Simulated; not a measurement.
Input file for the program:

Input:
```yaml
crystal:
  lattice:
    - [2.8616734395, 0.0, 0.0]
    - [-1.4308367198, 2.478281896, 0.0]
    - [0.0, 0.0, 4.6349779785]
  atoms:
    - { symbol: B, position: [0.3333333333, 0.6666666667, 0.4914121744] }
    - { symbol: Si, position: [0.6666666667, 0.3333333333, 0.0017177009] }
    - { symbol: C, position: [0.3333333333, 0.6666666667, 0.14589723] }
    - { symbol: N, position: [0.6666666667, 0.3333333333, 0.6109628945] }
kpoints:
  mp_grid: { grid: [10, 10, 5] }
basis: { xc_grid: 2 }
hamiltonian:
  xc: pbesol
  pseudopotentials: { paw: { folder: ./paw }, kind: paw }
scf:
  occupations: { method: fixed }
output:
  optics: { e_range: [0.0, 15.0], de: 0.05, sigma: 0.1, bands: { spectra_wanted_up_to: 12 eV } }
```

Output (shortened):

```
output.optics: the spectra are integrated over the Brillouin zone by k·p interpolation around the k-points, where levels, occupations, output.optics.sigma and …
Pseudopotentials: kind: paw
Pseudopotential: B, paw, valence charge 3
Pseudopotential: Si, paw, valence charge 4
Pseudopotential: C, paw, valence charge 4
Pseudopotential: N, paw, valence charge 5
Functional definition: PBEsol
Crystal: 4 atoms, lattice volume = 32.871 Å³
Basis set: ecut = 420 eV, 639 PW (Γ), exchange–correlation on 40×40×64 points (8 copies of the dense FFT grid, shifted against one another)
Bands: 12, of which v1, the nominal top of the filled ones, is band 8 counted from 1 (7 counted from 0)
Symmetry: 6 space group operations
Space group: P3m1 (ITA 156), of the structure as read, at distance tolerance 3.2e-5 Å
k-points: 58 of 500 (time reversal used)
PAW frozen core: B, regenerated for the run's functional, and the local potential with it
PAW frozen core: Si, regenerated for the run's functional, and the local potential with it
PAW frozen core: C, regenerated for the run's functional, and the local potential with it
PAW frozen core: N, regenerated for the run's functional, and the local potential with it
Initial density: superposition of atomic densities (chi_scale 0.1, normalization cell, long waves kept (reshape's long-wave potential 0.12 eV rms))
Initial wavefunctions: pseudopotential atomic-orbital guess
Eigensolver: davidson
Functional: x = pbesol(κ = 0.804, μ = 0.12345679012345678), c = pbesol(β = 0.046)
SCF iter   1: F=—  HF=-1404.249997 eV  |F-HF|=—  |Δ(HF+E_count)|=         —  Δρ=1.49e-1  dr2=9.55e0  ethr=3.10e-3  ⟨swp⟩=4.8  Hψ=4045  notcnv=0  defer=108
all-band conjugate gradients solve this SCF's bands
preconditioner: auto → none
SCF iter   2: F=—  HF=-1401.287422 eV  |F-HF|=—  |Δ(HF+E_count)|=    2.96e0  Δρ=5.92e-2  dr2=1.01e0  ethr=3.10e-3  ⟨swp⟩=3.9  Hψ=2046  notcnv=0  defer=103
SCF iter   3: F=—  HF=-1401.033187 eV  |F-HF|=—  |Δ(HF+E_count)|=   2.54e-1  Δρ=2.56e-2  dr2=1.40e-1  ethr=3.10e-3  ⟨swp⟩=2.9  Hψ=1593  notcnv=0  defer=104
SCF iter   4: F=—  HF=-1401.013257 eV  |F-HF|=—  |Δ(HF+E_count)|=   1.99e-2  Δρ=1.13e-2  dr2=4.28e-2  ethr=8.75e-4  ⟨swp⟩=2.3  Hψ=1321  notcnv=0  defer=112
SCF iter   5: F=—  HF=-1401.003513 eV  |F-HF|=—  |Δ(HF+E_count)|=   9.74e-3  Δρ=1.53e-3  dr2=6.34e-4  ethr=2.68e-4  ⟨swp⟩=2.2  Hψ=1172  notcnv=0  defer=113
SCF iter   6: F=—  HF=-1401.003496 eV  |F-HF|=—  |Δ(HF+E_count)|=   1.74e-5  Δρ=4.98e-4  dr2=8.58e-5  ethr=3.96e-6  ⟨swp⟩=2.1  Hψ=1134  notcnv=0  defer=113
SCF iter   7: F=—  HF=-1401.003534 eV  |F-HF|=—  |Δ(HF+E_count)|=   3.87e-5  Δρ=1.49e-4  dr2=6.63e-6  ethr=5.36e-7  ⟨swp⟩=2.1  Hψ=1019  notcnv=0  defer=91
SCF iter   8: F=—  HF=-1401.003532 eV  |F-HF|=—  |Δ(HF+E_count)|=   2.16e-6  Δρ=3.87e-5  dr2=2.30e-7  ethr=4.14e-8  ⟨swp⟩=2.3  Hψ=1042  notcnv=0  defer=6
SCF iter  11: F=-1401.003532 eV  HF=-1401.003532 eV  |F-HF|=0.00e0  |Δ(HF+E_count)|=  1.93e-11  Δρ=9.43e-8  dr2=2.15e-12  ethr=1.00e-12  ⟨swp⟩=5.2  Hψ=3268  notcnv=0
SCF 1 converged in 11 iterations: F = -1401.003532 eV  dr2 = 2.15e-12
NSCF: frozen V_eff on 58 k-points
Optics k sum: 0 of 58 k-points
Optics k sum: 3 of 58 k-points
Optics k sum: 6 of 58 k-points
Optics k sum: 9 of 58 k-points
Optics k sum: 12 of 58 k-points
Optics k sum: 15 of 58 k-points
Optics k sum: 18 of 58 k-points
Optics k sum: 21 of 58 k-points
Optics k sum: 24 of 58 k-points
Optics k sum: 27 of 58 k-points
Optics k sum: 29 of 58 k-points
Optics k sum: 32 of 58 k-points
Optics k sum: 35 of 58 k-points
Optics k sum: 38 of 58 k-points
Optics k sum: 41 of 58 k-points
Optics k sum: 44 of 58 k-points
Optics k sum: 47 of 58 k-points
Optics k sum: 50 of 58 k-points
Optics k sum: 53 of 58 k-points
Optics k sum: 56 of 58 k-points
Optics k sum: 58 of 58 k-points
Optics k sum: 0 of 58 k-points
Optics k sum: 3 of 58 k-points
Optics k sum: 6 of 58 k-points
Optics k sum: 9 of 58 k-points
Optics k sum: 12 of 58 k-points
Optics k sum: 15 of 58 k-points
Optics k sum: 18 of 58 k-points
Optics k sum: 21 of 58 k-points
Optics k sum: 24 of 58 k-points
Optics k sum: 27 of 58 k-points
Optics k sum: 29 of 58 k-points
Optics k sum: 32 of 58 k-points
Optics k sum: 35 of 58 k-points
Optics k sum: 38 of 58 k-points
Optics k sum: 41 of 58 k-points
Optics k sum: 44 of 58 k-points
Optics k sum: 47 of 58 k-points
Optics k sum: 50 of 58 k-points
Optics k sum: 53 of 58 k-points
Optics k sum: 56 of 58 k-points
Optics k sum: 58 of 58 k-points
NSCF: frozen V_eff on 1 k-points
NSCF: frozen V_eff on 1 k-points
NSCF: frozen V_eff on 1 k-points
NSCF: frozen V_eff on 1 k-points
output.optics: what the bands over the 20 summed would add to eps1, eps2 and the energy-loss function is held between a lower and an upper bound (6 Lanczos …
SCF converged after 11 iterations
Free energy (F): -1401.003532 eV
Harris-Foulkes:  -1401.003532 eV  (|F-HF|=0.00e0)
Internal energy: -1401.003532 eV  (E = F + TS)
E sigma→0 (E₀):  -1401.003532 eV
Fermi energy:    10.470281 eV
--- Per-component energies (eV) ---
  E_band       = 49.745006
  E_kinetic    = 312.506560
  E_local      = -276.227914  (includes V_loc(G=0)·N_el)
  E_nonlocal   = 89.316168
  E_hartree    = 89.582145
  E_xc         = -196.881134
  E_vxc        = -222.694357  (∫ρ·V_xc dr)
  E_paw        = -792.176425  (= ΣΔE_a)
  E_vpaw       = -32.320630  (= ΣTr[D̂ρ^β])
  E_aug_tail   = 0.000882  (compensation charges beyond the density's cutoff)
  E_ewald      = -627.219285
  E_core_change = 0.095471  (= ΣΔE_core)
  E_smearing   =  0.000000  (= −TS)
  E_closure    = 0.000000  (closes the sum)
  Σ components = -1401.003532   (vs F -1401.003532, Δ=0.00e0)
  [band-id]    e_kinetic+e_local+e_nonlocal+2·e_hartree+e_vxc+e_vpaw+e_augmentation_tail = 49.744998   (vs E_band 49.745006, Δ=-8.59e-6)
--- Band table (eV; the first three rows and the last of 58) ---
  k-point 0: bands = ["-7.9100", "-3.4550", "0.4011", "7.6993", "7.6993", "9.3751", "10.4703", "10.4703", "14.1759", "16.8778", "16.8778", "17.4856"]
  k-point 1: bands = ["-7.7540", "-4.1427", "1.4774", "7.7585", "7.7585", "8.3951", "10.3666", "10.3666", "14.4092", "16.9354", "16.9354", "17.4199"]
  k-point 2: bands = ["-7.4148", "-5.0695", "3.6037", "6.2810", "7.8645", "7.8645", "10.1895", "10.1895", "14.7228", "17.0738", "17.0738", "17.1327"]
  k-point 57: bands = ["-4.8226", "-0.9841", "1.7641", "2.2120", "3.3173", "4.5572", "7.1934", "7.6622", "15.4245", "16.4328", "17.5186", "18.7151"]
  band table: 12 of 12 bands, residual norms ≤ 1.0e-3 eV
```

Cost: around 70 core-seconds (rough) on shared cores.

The start of the workflow was typed in or built on a structure type; neither database checked (COD, Materials Project) lists it. Its standing as an ambient phase is unchecked. The PBEsol relaxation kept the symmetry of its start; phonons on a q-mesh show no instability. The volume moved by -19 % from the start of the relaxation.

Potentials: the earlier of the program's two PAW sets. The files were generated under PBE; for other functionals the program regenerates the frozen cores, and for LDA and PBEsol the local potential too.

The program is a plane-wave DFT code.
